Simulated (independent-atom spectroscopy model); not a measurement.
# X-ray reflectivity of NbN / Sn / SiC

Model calculation of the specular X-ray reflectivity by Parratt recursion with Névot-Croce roughness and Henke factors; no beam divergence or background; θ is the grazing angle of incidence, not 2θ. Photon energy 10000 eV; layers from the top.

| layer | density (g/cm³) | thickness (nm) | roughness of its top (nm) |
| --- | --- | --- | --- |
| NbN | 7.59 | 2.87 | 0.17 |
| Sn | 7.25 | 4.61 | 0.52 |
| SiC | 3.21 | substrate | 0.88 |

| θ (°) | log₁₀ R |
| --- | --- |
| 0.1 | -0.01 |
| 0.15 | -0.02 |
| 0.2 | -0.05 |
| 0.25 | -0.25 |
| 0.3 | -0.47 |
| 0.35 | -0.74 |
| 0.4 | -1.09 |
| 0.45 | -1.49 |
| 0.5 | -1.94 |
| 0.55 | -2.31 |
| 0.6 | -2.41 |
| 0.65 | -2.40 |
| 0.7 | -2.42 |
| 0.75 | -2.50 |
| 0.8 | -2.64 |
| 0.85 | -2.83 |
| 0.9 | -3.06 |
| 0.95 | -3.28 |
| 1 | -3.44 |
| 1.05 | -3.50 |
| 1.1 | -3.52 |
| 1.15 | -3.55 |
| 1.2 | -3.60 |
| 1.25 | -3.68 |
| 1.3 | -3.78 |
| 1.35 | -3.88 |
| 1.4 | -3.96 |
| 1.45 | -4.03 |
| 1.5 | -4.07 |
| 1.55 | -4.11 |
| 1.6 | -4.15 |
| 1.65 | -4.20 |
| 1.7 | -4.26 |
| 1.75 | -4.32 |
| 1.8 | -4.38 |
| 1.85 | -4.44 |
| 1.9 | -4.50 |
| 1.95 | -4.56 |
| 2 | -4.61 |
| 2.05 | -4.67 |
| 2.1 | -4.72 |
| 2.15 | -4.78 |
| 2.2 | -4.83 |
| 2.25 | -4.88 |
| 2.3 | -4.93 |
| 2.35 | -4.98 |
| 2.4 | -5.02 |
| 2.45 | -5.07 |
| 2.5 | -5.11 |
| 2.55 | -5.15 |
| 2.6 | -5.20 |
| 2.65 | -5.24 |
| 2.7 | -5.28 |
| 2.75 | -5.32 |
| 2.8 | -5.36 |
| 2.85 | -5.40 |
| 2.9 | -5.44 |
| 2.95 | -5.49 |
| 3 | -5.53 |
| 3.05 | -5.57 |

The reflectivity stays below one half from 0.3° on. Away from its ends the grid shows no minima deeper than 0.02 in log₁₀ R, and log₁₀ R is -5.6 at 3.05°.
